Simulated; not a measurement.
Starting cell, MoS2 (3R-MoS2 type, space group R3m):

```
MoS2
1.0
    1.57661     0.91026     5.99789
   -1.57661     0.91026     5.99789
    0.00000    -1.82051     5.99789
Mo S
1 2
Cartesian
  0.00000   0.00000   0.00032
  0.00000   0.00000  13.55880
  0.00000   0.00000  10.43186
```

In each cell atom 1 (Mo, nearest neighbour S at 2.399 Å; its periodic images, 3.15 Å or more away, move with it) moves by s·(0.577, 0.577, 0.577) (along Cartesian [111]), the rest being held.

The numbers are results of PBE-D3(BJ) (plane waves to 420 eV, PAW, scalar-relativistic), not measurements. k mesh 10×10×10 (Γ-centred), Fermi-Dirac smearing 0.05 eV. Energies are smeared free energies. MoS2 is run without spin polarisation. MoS2 was relaxed with its symmetry unable to fall. The PAW data are the program's earlier set. This is one of several known forms of MoS2; the measured ambient cells at hand have space group No. 194. The zero of ΔE is the undisplaced structure.

The scan covers s from -0.240 to 0.240 Å in 11 points.

Problem. Is this a single well or a double well?

Solution. A single well with its minimum at or next to zero displacement.

Problem. Is the energy the same for displacements of ±0.240 Å, and if not, which side lies higher?

Solution. Not even: the positive side lies higher at ±0.240 Å. With its periodic images moving along, the atom's site symmetry in this cell is 3m.

Problem. What is the force constant k = d²E/ds² of this move at s = 0?

Solution. 23.7 eV/Å².

(A displaced cell: forces are minus the slopes of the energy, force constants its curvatures, and phonons follow from these.)
